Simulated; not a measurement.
A run. Input:

Input:
```yaml
crystal:
  lattice:
    - [-5.025, 5.025, 5.025]
    - [5.025, -5.025, 5.025]
    - [5.025, 5.025, -5.025]
  atoms:
    - { symbol: Si, position: [0.0, 0.0, 0.0] }
    - { symbol: Si, position: [0.271464, 0.271464, 0.271464] }
    - { symbol: Si, position: [0.0, 0.0, 0.728536] }
    - { symbol: Si, position: [0.0, 0.728536, 0.0] }
    - { symbol: Si, position: [0.728536, 0.0, 0.0] }
    - { symbol: Si, position: [0.5, 0.25, 0.75] }
    - { symbol: Si, position: [0.5, 0.75, 0.25] }
    - { symbol: Si, position: [0.75, 0.5, 0.25] }
    - { symbol: Si, position: [0.25, 0.5, 0.75] }
    - { symbol: Si, position: [0.25, 0.75, 0.5] }
    - { symbol: Si, position: [0.75, 0.25, 0.5] }
    - { symbol: Si, position: [0.440821, 0.440821, 0.165887] }
    - { symbol: Si, position: [0.274934, 0.274934, 0.834113] }
    - { symbol: Si, position: [0.725066, 0.559179, 0.0] }
    - { symbol: Si, position: [0.559179, 0.725066, 0.0] }
    - { symbol: Si, position: [0.165887, 0.440821, 0.440821] }
    - { symbol: Si, position: [0.834113, 0.274934, 0.274934] }
    - { symbol: Si, position: [0.0, 0.725066, 0.559179] }
    - { symbol: Si, position: [0.0, 0.559179, 0.725066] }
    - { symbol: Si, position: [0.440821, 0.165887, 0.440821] }
    - { symbol: Si, position: [0.274934, 0.834113, 0.274934] }
    - { symbol: Si, position: [0.559179, 0.0, 0.725066] }
    - { symbol: Si, position: [0.725066, 0.0, 0.559179] }
    - { symbol: Ba, position: [0.64, 0.64, 0.64] }
    - { symbol: Ba, position: [0.0, 0.0, 0.36] }
    - { symbol: Ba, position: [0.0, 0.36, 0.0] }
    - { symbol: Ba, position: [0.36, 0.0, 0.0] }
kpoints:
  mp_grid: { grid: [4, 4, 4] }
basis: { xc_grid: 2 }
hamiltonian:
  xc: pbe
  pseudopotentials: { kind: paw }
scf:
  occupations: { method: gaussian, width: 0.05 }
relax:
  f_tol: 0.02
  max_steps: 150
  cell: {}
output: { eigenvalues: true }
```

Output (shortened):

```
Pseudopotential: Si, paw, valence charge 4
Pseudopotential: Ba, paw, valence charge 10
Functional definition: PBE
Crystal: 27 atoms, lattice volume = 507.538 Å³
Basis set: ecut = 420 eV, 10005 PW (Γ), exchange–correlation on 120×120×120 points (8 copies of the dense FFT grid, shifted against one another)
Bands: 93, of which v1, the nominal top of the filled ones, is band 66 counted from 1 (65 counted from 0)
Symmetry: 24 space group operations
Space group: I-43m (ITA 217), of the structure as read, at distance tolerance 8.0e-5 Å
k-points: 8 of 64 (time reversal used)
SCF 1 converged in 6 iterations: F = -38421.632220 eV  dr2 = 6.02e-8
relax step   1: F+E_penalty+E_count = -38421.63222023 eV  Δ(F+E_penalty+E_count) = +0.000e0 eV  max|allowed force component| = 6.014e-1 eV/Å  Δτ_max = 0.0000 Å  P = +8.381 GPa  Ω = 507.538 Å³  (6 SCF iters, dr2 threshold 1.00e-7 eV, accepted)
Crystal: 27 atoms, lattice volume = 541.833 Å³
Basis set: ecut = 420 eV, 10641 PW (Γ), exchange–correlation on 120×120×120 points (8 copies of the dense FFT grid, shifted against one another)
SCF 2 converged in 7 iterations: F = -38423.040583 eV  dr2 = 1.21e-7
relax step   2: F+E_penalty+E_count = -38423.04058300 eV  Δ(F+E_penalty+E_count) = -1.408e0 eV  max|allowed force component| = 3.241e-1 eV/Å  Δτ_max = 0.1952 Å  P = +2.123 GPa  Ω = 541.833 Å³  energy of the carried Pulay correction = -4.415e-3 eV  (7 SCF …
Crystal: 27 atoms, lattice volume = 555.824 Å³
Basis set: ecut = 420 eV, 10833 PW (Γ), exchange–correlation on 120×120×120 points (8 copies of the dense FFT grid, shifted against one another)
SCF 3 converged in 5 iterations: F = -38423.229632 eV  dr2 = 5.12e-7
relax step   3: F+E_penalty+E_count = -38423.22963220 eV  Δ(F+E_penalty+E_count) = -1.890e-1 eV  max|allowed force component| = 8.513e-2 eV/Å  Δτ_max = 0.0445 Å  P = +0.152 GPa  Ω = 555.824 Å³  energy of the carried Pulay correction = -6.134e-3 eV  (5 SCF …
Crystal: 27 atoms, lattice volume = 557.591 Å³
Basis set: ecut = 420 eV, 10889 PW (Γ), exchange–correlation on 120×120×120 points (8 copies of the dense FFT grid, shifted against one another)
SCF 4 converged in 5 iterations: F = -38423.247112 eV  dr2 = 2.00e-7
relax step   4: F+E_penalty+E_count = -38423.24711183 eV  Δ(F+E_penalty+E_count) = -1.748e-2 eV  max|allowed force component| = 1.709e-2 eV/Å  Δτ_max = 0.0221 Å  P = -0.017 GPa  Ω = 557.591 Å³  energy of the carried Pulay correction = -6.348e-3 eV  (5 SCF …
Crystal: 27 atoms, lattice volume = 557.591 Å³
Basis set: ecut = 420 eV, 10889 PW (Γ), exchange–correlation on 128×128×128 points (8 copies of the dense FFT grid, shifted against one another)
SCF 5 converged in 5 iterations: F = -38423.257764 eV  dr2 = 1.00e-10
relax step   5: F+E_penalty+E_count = -38423.25776432 eV  Δ(F+E_penalty+E_count) = -1.065e-2 eV  max|allowed force component| = 1.700e-2 eV/Å  Δτ_max = 0.0000 Å  P = +0.012 GPa  Ω = 557.591 Å³  stress off target by 1.23e-2 GPa  SCF on the basis re-selected at …
SCF converged after 5 iterations
Stability not checked: this state was not tested for a lower state beside it, because too few of the mixer's solves of this state at the end of the SCF gave a …
Free energy (F): -38423.257764 eV
Harris-Foulkes:  -38423.257764 eV  (|F-HF|=3.64e-11)
Internal energy: -38423.235608 eV  (E = F + TS)
E sigma→0 (E₀):  -38423.246686 eV
Entropy (-TS):   -0.022156 eV (-0.821 meV/atom)
Fermi energy:    9.285044 eV
--- Per-component energies (eV) ---
  E_band       = 95.598145
  E_kinetic    = 1606.589258
  E_local      = -1356.761333  (includes V_loc(G=0)·N_el)
  E_nonlocal   = 817.397427
  E_hartree    = 425.739151
  E_xc         = -1947.414126
  E_vxc        = -1626.370200  (∫ρ·V_xc dr)
  E_paw        = -32693.616517  (= ΣΔE_a)
  E_vpaw       = -196.735676  (= ΣTr[D̂ρ^β])
  E_aug_tail   = 0.000141  (compensation charges beyond the density's cutoff)
  E_ewald      = -5275.169609
  E_smearing   = -0.022156  (= −TS)
  E_closure    = 0.000000  (closes the sum)
  Σ components = -38423.257764   (vs F -38423.257764, Δ=0.00e0)
--- Forces (eV/Å), atoms counted from 1 ---
  atom   1  Si     0.00000000     0.00000000     0.00000000
  atom   2  Si     0.00771316     0.00771316     0.00771316
  atom   3  Si    -0.00771316    -0.00771316     0.00771316
  atom   4  Si    -0.00771316     0.00771316    -0.00771316
  atom   5  Si     0.00771316    -0.00771316    -0.00771316
  atom   6  Si     0.00000000     0.00000000     0.00000000
  atom   7  Si     0.00000000     0.00000000     0.00000000
  atom   8  Si     0.00000000     0.00000000     0.00000000
  atom   9  Si     0.00000000     0.00000000     0.00000000
  atom  10  Si     0.00000000     0.00000000     0.00000000
  atom  11  Si     0.00000000     0.00000000     0.00000000
  atom  12  Si    -0.00833249    -0.00833249    -0.00288502
  atom  13  Si     0.00833249     0.00833249    -0.00288502
  atom  14  Si     0.00833249    -0.00833249     0.00288502
  atom  15  Si    -0.00833249     0.00833249     0.00288502
  atom  16  Si    -0.00288502    -0.00833249    -0.00833249
  atom  17  Si    -0.00288502     0.00833249     0.00833249
  atom  18  Si     0.00288502     0.00833249    -0.00833249
  atom  19  Si     0.00288502    -0.00833249     0.00833249
  atom  20  Si    -0.00833249    -0.00288502    -0.00833249
  atom  21  Si     0.00833249    -0.00288502     0.00833249
  atom  22  Si    -0.00833249     0.00288502     0.00833249
  atom  23  Si     0.00833249     0.00288502    -0.00833249
  atom  24  Ba    -0.01700295    -0.01700295    -0.01700295
  atom  25  Ba     0.01700295     0.01700295    -0.01700295
  atom  26  Ba     0.01700295    -0.01700295     0.01700295
  atom  27  Ba    -0.01700295     0.01700295     0.01700295
  max |Σ_I F_I| component: 7.98e-17 eV/Å
--- Stress (GPa, compression-positive) ---
        0.012266       0.000000       0.000000
        0.000000       0.012266       0.000000
        0.000000       0.000000       0.012266
  P = ⅓ Tr σ = 0.0123 GPa (0.123 kbar)
--- Band table (eV; the first three rows and the last of 8) ---
  k-point 0: bands = ["-19.1461", "-19.1406", "-19.1406", "-19.1406", "-4.8481", "-4.8481", "-4.8481", "-4.7256", "-4.6139", "-4.6139", "-4.6139", "-4.5278", "-4.5278", "-4.5278", "-4.5165", "-4.5165", "-3.4258", "-1.9588", "-1.9588", "-1.5711", "-0.7895", …
  k-point 1: bands = ["-19.1452", "-19.1412", "-19.1408", "-19.1406", "-4.9099", "-4.8524", "-4.8161", "-4.6688", "-4.6393", "-4.6238", "-4.6165", "-4.5834", "-4.5568", "-4.5281", "-4.5079", "-4.5048", "-3.1660", "-2.1257", "-1.9804", "-1.6566", "-0.9271", …
  k-point 2: bands = ["-19.1436", "-19.1426", "-19.1411", "-19.1406", "-4.9490", "-4.8564", "-4.7606", "-4.7369", "-4.6512", "-4.6229", "-4.6024", "-4.5922", "-4.5353", "-4.5340", "-4.5272", "-4.5017", "-2.6657", "-2.5775", "-2.0007", "-1.7387", "-1.0132", …
  k-point 7: bands = ["-19.1426", "-19.1426", "-19.1426", "-19.1401", "-5.0963", "-4.7950", "-4.7950", "-4.6923", "-4.6923", "-4.6923", "-4.5605", "-4.5605", "-4.5605", "-4.4847", "-4.4847", "-4.4847", "-2.3259", "-2.3259", "-1.9160", "-1.5421", "-1.5421", …
--- Relaxed structure (4 steps of the walk, 4 accepted, 1 SCFs on fresh bases) ---
  F+E_penalty+E_count = -38423.25776432 eV   max|allowed force component| = 1.700e-2 eV/Å   (the final SCF, on the basis selected at the relaxed cell)
  cell:  # Å, volume = 557.5905 Å³
    - [-5.1850362886282735, 5.1850362886282735, 5.1850362886282735]
    - [5.1850362886282735, -5.1850362886282735, 5.1850362886282735]
    - [5.1850362886282735, 5.1850362886282735, -5.1850362886282735]
  atoms:
    - { symbol: Si, position: [-2.5691615880161347e-19, 0.0, 0.0] }
    - { symbol: Si, position: [0.2652843558803767, 0.2652843558803767, 0.2652843558803767] }
    - { symbol: Si, position: [0.0, 0.0, 0.7347156441196232] }
    - { symbol: Si, position: [0.0, 0.7347156441196232, 0.0] }
    - { symbol: Si, position: [0.7347156441196232, 0.0, 0.0] }
    - { symbol: Si, position: [0.5, 0.25, 0.75] }
    - { symbol: Si, position: [0.5, 0.75, 0.25] }
    - { symbol: Si, position: [0.75, 0.5, 0.25] }
    - { symbol: Si, position: [0.25, 0.5, 0.75] }
    - { symbol: Si, position: [0.25, 0.75, 0.5] }
    - { symbol: Si, position: [0.75, 0.25, 0.5] }
    - { symbol: Si, position: [0.43854032661818804, 0.43854032661818804, 0.16167777494256652] }
    - { symbol: Si, position: [0.27686255167562157, 0.27686255167562157, 0.8383222250574337] }
    - { symbol: Si, position: [0.7231374483243787, 0.561459673381812, 0.0] }
    - { symbol: Si, position: [0.561459673381812, 0.7231374483243787, 0.0] }
    - { symbol: Si, position: [0.16167777494256652, 0.43854032661818804, 0.43854032661818804] }
    - { symbol: Si, position: [0.8383222250574337, 0.27686255167562157, 0.27686255167562157] }
    - { symbol: Si, position: [0.0, 0.7231374483243787, 0.561459673381812] }
    - { symbol: Si, position: [0.0, 0.561459673381812, 0.7231374483243787] }
    - { symbol: Si, position: [0.43854032661818804, 0.16167777494256652, 0.43854032661818804] }
    - { symbol: Si, position: [0.27686255167562157, 0.8383222250574337, 0.27686255167562157] }
    - { symbol: Si, position: [0.561459673381812, 0.0, 0.7231374483243787] }
    - { symbol: Si, position: [0.7231374483243787, 0.0, 0.561459673381812] }
    - { symbol: Ba, position: [0.6151359224811205, 0.6151359224811205, 0.6151359224811205] }
    - { symbol: Ba, position: [2.7755575615628914e-17, 0.0, 0.38486407751887963] }
    - { symbol: Ba, position: [-2.7755575615628914e-17, 0.3848640775188796, -2.7755575615628914e-17] }
    - { symbol: Ba, position: [0.38486407751887963, -2.7755575615628914e-17, 0.0] }
```

Cost: very roughly 4 core-minutes on shared cores.

The start of the workflow was typed in or built on a structure type; neither database checked (COD, Materials Project) lists it. Its standing as an ambient phase is unchecked. Symmetry was held in the PBE relaxation; whether a distortion lowers the energy is not shown. Scalar-relativistic: spin–orbit coupling is off unless named, which matters more the heavier the elements.

Potentials: the later of the program's two PAW sets.

The program is a plane-wave DFT code.
